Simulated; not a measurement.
TaN in space group P-62m (No. 189; Ta on 1a, Ta on 2d, N on 3f) at seven volumes, plane-wave PAW LDA, shape and atoms relaxed at each. One row is withheld.

```tsv
V (Å³/atom)	P (GPa)
10.014	39.62
10.344	24.27
10.674	11.18
11.004	0.00
11.334	-9.55
11.665	-17.69
11.995	?
```

Task: Fit the shown pressures and predict the withheld one.

Result: P = (3/2)B₀(x^(7/2) − x^(5/2))[1 + (3/4)(B′ − 4)(x − 1)] with x = (V₀/V)^(2/3). Least squares on the six rows gives V₀ = 11.004 Å³/atom, B₀ = 344 GPa, B′ = 4.26. At V = 11.995, x = 0.9441 and P = -24.70 GPa. The run itself gave -24.63 GPa.

The first step of the workflow began from a Materials Project structure, measured or hypothetical; the Crystallography Open Database files this formula in space group No. 189, but the cells were not matched. This is the structure of hexagonal ε-TaN, the usual bulk phase at ambient conditions; rocksalt TaN (space group No. 225) is a high-temperature phase that can be kept as a metastable one. The cell was relaxed with LDA under the symmetry of its start; of distortions, only those at the zone centre were tested. The run is not spin-polarised. Scalar-relativistic: spin–orbit coupling is off unless named, which matters more the heavier the elements.

Potentials: the later of the program's two PAW sets.
